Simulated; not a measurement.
## CmCo$_{2}$Ge$_{2}$: Hubbard U by linear response, PBE +U (Cm: linear-response), ferromagnetic start (computed with an electronic-structure code, plane waves, PAW)

Command:

```bash
dft run input.yaml --threads 4 --pin off --max-ram 8192MiB --backend cpu --events-out ev --progress --plain --runs-dir out
```

Input file:

```yaml
crystal:
  lattice:
    - [-2.0000746148, 2.0000746148, 5.1215773189]
    - [2.0000746148, -2.0000746148, 5.1215773189]
    - [2.0000746148, 2.0000746148, -5.1215773189]
  atoms:
    - { symbol: Cm, position: [0.0, 0.0, 0.0], spin: 7.0 }
    - { symbol: Co, position: [0.75, 0.25, 0.5], spin: 1.5 }
    - { symbol: Co, position: [0.25, 0.75, 0.5], spin: 1.5 }
    - { symbol: Ge, position: [0.3698218863, 0.3698218863, 0.0] }
    - { symbol: Ge, position: [0.6301781137, 0.6301781137, 0.0] }
basis:
  ecutwfc: 420
  ecutrho_ratio: 4
kpoints:
  mp_grid: { grid: [8, 8, 8] }
hamiltonian:
  xc: pbe
  hubbard:
    sites: [{ species: Cm, l: f, u_eff: linear-response }]
    lr: { qmesh: [1, 1, 1] }
scf:
  occupations: { method: gaussian, width: 0.05 }
output:
  forces: true
  stress: true
  eigenvalues: true
  populations: true
  hubbard: { sites: [{ species: Cm, l: f }] }
  dos: { projected: true, de: 0.02 }
  write_density: true
  write_potential: true
  elf: true
  volumetric_format: npy
magnetization:
  spin_polarized: true
```

What does this run give?

Hubbard U for Cm (atom 1) = 3.29 eV from χ0 = -0.236 and χ = -0.133 eV⁻¹; gap on the mesh zero (metallic on this mesh); pressure -0.2 GPa; largest spin moment of an atom 6.90 μB, counted in the atom's sphere (Löwdin populations divide the density otherwise).

Output (shortened):

```
Cm: projections on atomic orbitals take those of the free atom [Xe 4f14 5d10] 5f7 6s2 6p6 6d1 7s2, of charge +0.00 (hamiltonian.pseudopotentials.projection_atoms); the dataset's partial waves leave at most 1.5e-4 of an orbital's norm unspanned inside its sphere
Co: projections on atomic orbitals take those of the free atom [Ne] 3s2 3p6 3d7 4s2, of charge +0.00 (hamiltonian.pseudopotentials.projection_atoms); the dataset's partial waves leave at most 1.4e-6 of an orbital's norm unspanned inside its sphere
[…]
LR-U cycle 1: input U_eff = [0.000] eV
LR-U reference ψ shed before the perturbed-orbit SCFs — 0.15 GiB of wavefunction and exchange-operator storage released
LR-U cycle 1: largest |computed − input| of the U and V asked for = 3.2854 eV
LR-U result after 1 cycle(s), on the 1×1×1 q mesh at shift [0, 0, 0]:
[…]
  atom   2  Co     0.00000000    -0.00000000     0.00000000
  atom   3  Co     0.00000000    -0.00000000     0.00000000
  atom   4  Ge    -0.00000000     0.00000000     0.00460162
  atom   5  Ge     0.00000000     0.00000000    -0.00460162
--- Stress (GPa, compression-positive) ---
       -0.173891      -0.000000       0.000000
       -0.000000      -0.173891       0.000000
        0.000000      -0.000000      -0.152015
  P = ⅓ Tr σ = -0.1666 GPa (-1.666 kbar)
--- Löwdin populations: 5 sites ---
  site symbol       q [e]    m [muB]
     0     Cm     17.9667     7.2106
     1     Co     16.5219     0.0477
     2     Co     16.5219     0.0477
     3     Ge     14.3068    -0.0375
     4     Ge     14.3068    -0.0375
  spilling = 0.004698 (of n_electrons = 80.000000)
--- Occupation matrices: 1 shell (run DFT+U table (all-electron-ortho-atomic); ε = 2.07e-4) ---
  Cm0 f_5F: site group D4h (4/mmm)
  Cm0 f_5F up     Tr n = 6.9764  λ = 0.994 0.996 0.996 0.997 0.998 0.998 0.998  [xyz 1.00 B1u(1.00) | 2× x(x2-3y2) 0.41 Eu(1.00) | 4× z3 0.25 Eu(0.50)]
  Cm0 f_5F dn     Tr n = 0.0944  λ = 0.009 0.009 0.012 0.014 0.015 0.017 0.017  [2× x(x2-3y2) 0.38 Eu(1.00) | z3 1.00 A2u(1.00) | xyz 1.00 B1u(1.00) | z(x2-y2) 1.00 B2u(1.00) | 2× xz2 0.38 Eu(1.00)]
  Tr n, λ and their labels are of the run-group-symmetrised matrices; stabiliser: 16 of 32 elements of G0×{1,Θ} (closed), max defect 2.7e-15 at τ = 4.4e-5
```

Time: 57 s on 4 threads of Intel(R) Xeon(R) 6975P-C (Granite Rapids) (shared host), peak memory 1.5 GiB.

Caveats: U wasn't tested against a finer q mesh; a lower electronic state may exist; filled bands differ between k-points; its cell was relaxed in this study with PBE +U (Cm: 4.0 eV), without a dispersion term; near a full or half-full shell U depends strongly on the state from which it is measured; only parallel moments were run, and the real order may differ; spin–orbit coupling is left out; stress loosely converged; the structure is a database's computed cell or a hypothetical one, not a measured crystal.
